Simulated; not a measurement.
Given:

AlN:
```cif
data_Al2N2
_chemical_formula_sum 'Al2 N2'
_space_group_name_H-M_alt 'P63mc'
_space_group_IT_number 186
_space_group_name_Hall 'P 6c -2c'
_cell_length_a 3.10664
_cell_length_b 3.10664
_cell_length_c 4.97863
_cell_angle_alpha 90.000
_cell_angle_beta 90.000
_cell_angle_gamma 120.000
loop_
_atom_site_label
_atom_site_type_symbol
_atom_site_symmetry_multiplicity
_atom_site_Wyckoff_symbol
_atom_site_fract_x
_atom_site_fract_y
_atom_site_fract_z
_atom_site_occupancy
Al1 Al 2 b 0.66667 0.33333 0.00341 1
N1 N 2 b 0.33333 0.66667 0.12179 1
```

This is the r²SCAN-relaxed structure.

### Question
All from r²SCAN in a plane-wave PAW code, unless another level is named. Give the formation energy from the elements (no fitted shifts).

### Answer
-1.62 eV/atom.

### Question
Next, the hole effective mass?

### Answer
0.25, 4.4, 4.4 mₑ (principal values).

### Question
Predict the electron effective mass.

### Answer
0.31 mₑ in the basal plane and slightly less along c (nearly isotropic).

Space group P6_3mc (wurtzite). The r²SCAN relaxation kept the symmetry of its start. The references are the lowest solids computed at this level, not always the standard phases (solids in place of the gases).

Potentials: the later of the program's two PAW sets. The files were generated under PBE; for other functionals the program regenerates the frozen cores, and for LDA and PBEsol the local potential too.

Edges and masses are those of Kohn–Sham bands, whose gap is no quasiparticle gap.
